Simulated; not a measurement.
A geometry of C away from equilibrium: step 2 of the relaxation of a relaxed C cell, doubled along one cell vector, shaken by Gaussian noise of σ = 0.08 Å a coordinate. Method: r2SCAN (plane waves to 500 eV, PAW, scalar-relativistic). Γ-centred k-mesh 6×11×11 on the run's cell (coarser than for final values), Fermi–Dirac smearing 0.05 eV.

```yaml
crystal:
  lattice:
    - [0.00145, 4.26403, 7.13639]
    - [1.23021, 0.00223, 3.56712]
    - [1.23503, 2.13299, -0.00033]
  atoms:
    - { symbol: C, position: [0.41778, 0.15123, 0.82732] }
    - { symbol: C, position: [0.92308, 0.13808, 0.84532] }
    - { symbol: C, position: [0.08405, 0.81747, 0.16862] }
    - { symbol: C, position: [0.58981, 0.81047, 0.17116] }
```

Give the Cartesian forces on all atoms (eV/Å).


```csv
atom,Fx,Fy,Fz
C1,0.28,1.93,0.11
C2,0.20,-2.35,0.18
C3,-0.15,1.98,-0.04
C4,-0.33,-1.56,-0.25
```

What is the pressure?

-1.5 GPa, compression positive.

How much energy per atom can still be gained by relaxing?

0.03 eV/atom; the path ends in R-3m (No. 166) (AFLOW prototype A_hR2_166_c (as in C)).

No spin polarisation in the result. No dispersion correction is included, so spacings between layers, chains or molecules are soft and tend to come out too large.

Of the parent cell (Fmmm (No. 69)): it is a generated cell of C: the first start was made by placing the elements on the sites of a structure type, and the end was not matched to a known phase here, so it may be hypothetical. Known forms of C include space group No. 194, 227.
